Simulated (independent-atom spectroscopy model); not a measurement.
**X-ray reflectivity of LiF / C / TaN / PbS / SrTiO₃**

Simulated: specular X-ray reflectivity by Parratt recursion with Névot-Croce roughness and Henke factors; no beam divergence or background; θ is the grazing angle of incidence, not 2θ. Photon energy 8047.8 eV; layers from the top.

```tsv
layer	density (g/cm³)	thickness (nm)	roughness of its top (nm)
LiF	2.52	1.9	0.47
C	1.89	3.09	0.13
TaN	12.19	8.29	0.4
PbS	6.65	2.83	0.91
SrTiO₃	5.12	substrate	0.41
```

| θ (°) | log₁₀ R |
| --- | --- |
| 0.1 | -0.01 |
| 0.15 | -0.01 |
| 0.2 | -0.02 |
| 0.25 | -0.03 |
| 0.3 | -0.05 |
| 0.35 | -0.12 |
| 0.4 | -0.24 |
| 0.45 | -0.46 |
| 0.5 | -0.77 |
| 0.55 | -1.15 |
| 0.6 | -1.60 |
| 0.65 | -2.10 |
| 0.7 | -2.33 |
| 0.75 | -2.20 |
| 0.8 | -2.11 |
| 0.85 | -2.11 |
| 0.9 | -2.20 |
| 0.95 | -2.36 |
| 1 | -2.57 |
| 1.05 | -2.81 |
| 1.1 | -3.07 |
| 1.15 | -3.31 |
| 1.2 | -3.48 |
| 1.25 | -3.58 |
| 1.3 | -3.66 |
| 1.35 | -3.71 |
| 1.4 | -3.74 |
| 1.45 | -3.75 |
| 1.5 | -3.79 |
| 1.55 | -3.86 |
| 1.6 | -3.96 |
| 1.65 | -4.05 |
| 1.7 | -4.07 |
| 1.75 | -4.03 |
| 1.8 | -4.01 |
| 1.85 | -4.05 |
| 1.9 | -4.14 |
| 1.95 | -4.30 |
| 2 | -4.48 |
| 2.05 | -4.64 |

The reflectivity stays below one half from 0.45° on. Away from its ends the grid shows 2 minima deeper than 0.02 in log₁₀ R, and log₁₀ R is -4.6 at 2.05°.
